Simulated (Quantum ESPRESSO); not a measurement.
Field gradients of K3ScF6 from a PBE PAW density (pw.x of a modified build of Quantum ESPRESSO, JTH datasets) with the all-electron reconstruction of Petrilli and co-workers. The input of pw.x:

```
&CONTROL
  calculation = 'scf'
  prefix = 'x'
  pseudo_dir = './pseudo'
  outdir = './out'
  tprnfor = .true.
/
&SYSTEM
  ibrav = 0
  nat = 10
  ntyp = 3
  ecutwfc = 45
  ecutrho = 180
  occupations = 'fixed'
  nbnd = 44
/
&ELECTRONS
  conv_thr = 1e-11
/
ATOMIC_SPECIES
K 39.098 K.GGA_PBE-JTH.UPF
Sc 44.956 Sc.GGA_PBE-JTH.UPF
F 18.998 F.GGA_PBE-JTH.UPF
CELL_PARAMETERS angstrom
    0.000000000000     4.476635000000     4.476635000000
    4.476635000000     0.000000000000     4.476635000000
    4.476635000000     4.476635000000     0.000000000000
ATOMIC_POSITIONS crystal
K      0.750000000000     0.750000000000     0.750000000000
K      0.250000000000     0.250000000000     0.250000000000
K      0.500000000000     0.500000000000     0.500000000000
Sc    -0.000000000000     0.000000000000     0.000000000000
F      0.779897641432     0.220102358568     0.220102358568
F      0.220102358568     0.779897641432     0.779897641432
F      0.220102358568     0.779897641432     0.220102358568
F      0.779897641432     0.220102358568     0.779897641432
F      0.220102358568     0.220102358568     0.779897641432
F      0.779897641432     0.779897641432     0.220102358568
K_POINTS automatic
5 5 5 0 0 0
```
The cell was made here from a computed Materials Project entry: F5 and its equivalents moved by 0.04 Å along (-1.00, 0.00, 0.00), space group kept. The parent is K3ScF6 in Fm-3m; whether this form has been observed was not checked. Stability against distortions was not tested. The run has no spin polarisation.

Vzz is the sum of three terms, each taken along its main axis: the smooth valence density, the ions (nucleus and frozen core) with the augmentation charges of all other spheres, and the all-electron minus smooth density in the atom's own sphere. The split hangs on the datasets.  Cores are frozen. Against all-electron runs on small test molecules, this scheme's |Vzz| missed by −6 to +4 % (−29 % in KF) on F.

```
site                         smooth valence density  ions and other spheres  own sphere  Vzz (a.u.)
---------------------------  ----------------------  ----------------------  ----------  ----------
F (atoms 5, 6, 7, 8, 9, 10)                  -0.373                   0.400           ?           ?
```

### Question
Some entries are withheld; supply them.

### Answer

- F (atoms 5, 6, 7, 8, 9, 10), own sphere: 0.020
- F (atoms 5, 6, 7, 8, 9, 10), Vzz (a.u.): 0.048
